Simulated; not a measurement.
SiMo₃:
```cif
data_Mo12Si4
_chemical_formula_sum 'Si4 Mo12'
_space_group_name_H-M_alt 'Fm-3m'
_space_group_IT_number 225
_space_group_name_Hall '-F 4 2 3'
_cell_length_a 6.13977
_cell_length_b 6.13977
_cell_length_c 6.13977
_cell_angle_alpha 90.000
_cell_angle_beta 90.000
_cell_angle_gamma 90.000
loop_
_atom_site_label
_atom_site_type_symbol
_atom_site_symmetry_multiplicity
_atom_site_Wyckoff_symbol
_atom_site_fract_x
_atom_site_fract_y
_atom_site_fract_z
_atom_site_occupancy
Si1 Si 4 a 0.00000 0.00000 0.00000 1
Mo1 Mo 4 b 0.50000 0.50000 0.50000 1
Mo2 Mo 8 c 0.25000 0.25000 0.25000 1
```
(The calculation used a cell of 4 atoms; values per cell refer to that cell.)

Relaxed with PBEsol.

### Question
Decompose the optical modes at the zone centre into irreducible representations, and say which are infrared and Raman allowed.

### Answer
Point group m-3m: Γ_opt = 2T1u + T2g. Infrared: T1u. Raman: T2g.

### Question
Assign frequencies (DFPT, plane-wave PAW PBEsol).

### Answer
T1u 172, T2g 214, T1u 302 cm⁻¹.

The cell is a constructed one: a structure type filled with these elements; neither database checked (COD, Materials Project) lists it. COD files the formula under space group No. 223. Whether it is the stable phase at ambient conditions was not checked. The PBEsol relaxation kept the symmetry of its start; its stability against distortions is not shown here. No spin polarisation was allowed. As this level gives no gap, phonon frequencies hold no LO–TO term and depend on the k-mesh and smearing (Fermi–Dirac, 0.1 eV here).

Potentials: the earlier of the program's two PAW sets. The files were generated under PBE; for other functionals the program regenerates the frozen cores, and for LDA and PBEsol the local potential too.
